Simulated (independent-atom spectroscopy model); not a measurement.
Calculated: angle-resolved photoelectron peak ratio of a uniform film on a substrate, with effective attenuation lengths from TPP-2M inelastic mean free paths (nominal band gaps) corrected for elastic scattering by the single-scattering albedo, Dirac-Hartree-Slater cross sections, magic-angle geometry in the dipole approximation. Angles are from the surface normal. Film V (5.52 g/cm³) on Si (2.33 g/cm³), photon energy 1253.6 eV, peaks V 2p3/2 (film) and Si 2s (substrate).

Attenuation lengths: 1.23 nm for the film peak in the film, 1.73 nm for the substrate peak in the film and 2.33 nm in the substrate.

Problem. The model is R = R∞·[1 − exp(−d/(L_f cos θ))]/exp(−d/(L_s cos θ)), with L_f and L_s the lengths of the film and substrate peaks in the film, and R∞ = 4.935 the ratio of the two bulk signals. How thick is the film?

```
emission angle (°)  film/substrate ratio
                 0                  29.1
                10                  30.0
                20                  33.1
                30                  39.7
                40                  53.4
                45                  65.9
                50                  86.3
                55                   123
```

Solution. d = 3.2 nm. At normal emission 1 − exp(−d/L_f) = 0.926 and exp(−d/L_s) = 0.157, which gives R ≈ 29.1.
